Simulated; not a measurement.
A starting guess for ReW:

```xyz
2
Lattice="3.2668 0.0000 0.0000 0.0000 3.2668 0.0000 0.0000 0.0000 3.2668" Properties=species:S:1:pos:R:3 pbc="T T T"
W      0.0000     0.0000     0.0000
Re     1.6334     1.6334     1.6334
```

**Question.** What pressure does plane-wave PAW PBE find here?

**Answer.** -28.9 GPa.

**Question.** Cell and atoms are relaxed under the start's symmetry. What changes?

**Answer.** The volume shrinks by 10.6 % and the energy changes by -185 meV/atom; space group Pm-3m. Structure at the end of this first relaxation, on a coarse k-mesh:
```xyz
2
Lattice="3.1470 0.0000 0.0000 0.0000 3.1470 0.0000 0.0000 0.0000 3.1470" Properties=species:S:1:pos:R:3 pbc="T T T"
W      0.0000     0.0000     0.0000
Re     1.5735     1.5735     1.5735
```

The cell is a constructed one: a structure type filled with these elements; neither database checked (COD, Materials Project) lists it. Its standing as an ambient phase is unchecked. The cell was relaxed with PBE under the symmetry of its start; its stability against distortions is not shown here. No spin polarisation was allowed. Spin–orbit coupling is left out wherever it is not named.

Potentials: the earlier of the program's two PAW sets.
